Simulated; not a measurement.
# GeAs2 and its competing phases

All numbers below come from DFT PBE, scalar-relativistic, plane waves, PAW. All cells share a 420 eV cutoff and Γ-centred k meshes spaced about 0.3 Å⁻¹ or finer (0.25 for metals, 2π included). No spin polarisation.

The zero of energy is the elements' standard structures at the same level; no fitted shifts are applied.

All energies are static (0 K, no zero-point motion). No dispersion correction is applied, so the spacing and binding between layers, chains or molecules are poorly described (P-42_1m, Pbam), and this can change margins and order among such cells. The reference form of As is held partly by dispersion forces, which this level lacks.

The competitors are the elements and 2 reference phases of this chemical system (from databases or known types: GeAs, GeAs2), relaxed at the same level; other known phases may be missing.

The candidate was reached from: a cell proposed by chemical analogy.

```
Ge As
1.0
     5.26732    0.00000    0.00000
     0.00000    5.26732    0.00000
     0.00000    0.00000    5.62394
Ge As
2 4
Cartesian
  2.6337 2.6337 0.0000
  0.0000 0.0000 0.0000
  4.3917 1.7580 1.5365
  3.5093 4.3917 4.0874
  0.8757 3.5093 1.5365
  1.7580 0.8757 4.0874
```

Q: Where does it stand against these competitors?

A: Not the lowest form: another structure of the same formula lies lower. Its formation energy is -0.034 eV/atom. The lowest competing phase at this composition is this:

```csv
phase,space group,source,share of atoms,ΔE_f (eV/atom)
GeAs2,Pbam (No. 55),Materials Project,1.0000,-0.053
```

The candidate lies 19 meV/atom above this phase. The candidate matches no cell in the subsets of the Crystallography Open Database and the Materials Project at hand. That margin is within the range where metastable phases are often made. Phonons aren't part of this comparison. It holds As–As pairs (shortest 2.48 Å).
